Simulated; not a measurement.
**AuCu3-type AcSn₃**

Computed with an electronic-structure code (plane waves, PAW, 600 eV cutoff): PBEsol, scalar-relativistic, no spin polarisation, 6×6×6 k-mesh, Gaussian smearing of 0.05 eV. The datasets are the program's generated set soft_2.

```cif
data_structure
_symmetry_space_group_name_H-M 'P 1'
_symmetry_Int_Tables_number 1
_cell_length_a 4.8424
_cell_length_b 4.8424
_cell_length_c 4.8424
_cell_angle_alpha 90.000
_cell_angle_beta 90.000
_cell_angle_gamma 90.000
_cell_volume 113.55
loop_
_atom_site_label
_atom_site_type_symbol
_atom_site_fract_x
_atom_site_fract_y
_atom_site_fract_z
_atom_site_occupancy
Ac1 Ac 0.00000 0.00000 0.00000 1
Sn1 Sn 0.00000 0.50000 0.50000 1
Sn2 Sn 0.50000 0.50000 0.00000 1
Sn3 Sn 0.50000 0.00000 0.50000 1
```

The start was a prototype's sites filled with these elements, not a measured cell.

Path: Γ–X–M–Γ–R–X | R–M, with Γ = (0.000, 0.000, 0.000), X = (0.000, 0.500, 0.000), M = (0.500, 0.500, 0.000), R = (0.500, 0.500, 0.500) in reciprocal vectors of the calculation's cell.

Bands as a text map, energy in eV from the Fermi level (dashes), each leg drawn with the same width:
```
  1.71 |          *     **      *                    
  1.43 |          *            *        *        *   
  1.14 |      *  *       *    *        * *           
  0.86 |**     *****    *   **   *        **      *  
  0.57 | **     *   ****** **            *         **
  0.29 |   *        ** * ** *   *        **          
  0.00 |--*-*****---**-----*--*---------*--*-------*-
 -0.29 |      *       *         *                   *
 -0.57 |   *    ** *      *                          
 -0.86 |     *   ** **** * *   *        * *         *
 -1.14 |    *      *    *                *         * 
 -1.43 |    *       *****  *   * *     *           **
 -1.71 |   * *    *  * *  *     *                **  
 -2.00 |  *   **** **   **  * *  *    *  ***   **    
 -2.29 |****     **      *****    ********* ***      
 -2.57 |    ******       **** *   ** *  * **  *  *   
 -2.86 |          *                   * **           
 -3.14 |           *                   *       **    
 -3.43 |                *      *                *    
 -3.71 |            *           * *   *        * *   
 -4.00 |             * *         *                *  
 -4.29 |              *            * *        *    **
 -4.57 |                            *       **       
 -4.86 |      **                           *         
 -5.14 |   ***  *                         *          
 -5.43 |***      *          ***                      
 -5.71 |  *       *        *   *         *           
 -6.00 |                  **                         
        Γ      X      M      Γ      R      XR       M
```

(1) By these bands, is it a metal or an insulator, and if it has a gap, where are the band edges on this path?

Answer:

(1) A metal: bands cross the Fermi level.

With 63 valence electrons in the calculation's cell and no magnetic order, the bands, two electrons each, can't all be full or empty: band theory demands a metal.

These numbers lack spin–orbit coupling.

The PBEsol single point behind this (4 atoms in its input) took 14 s of wall time on 4 threads (processor not recorded). The program was a development build.
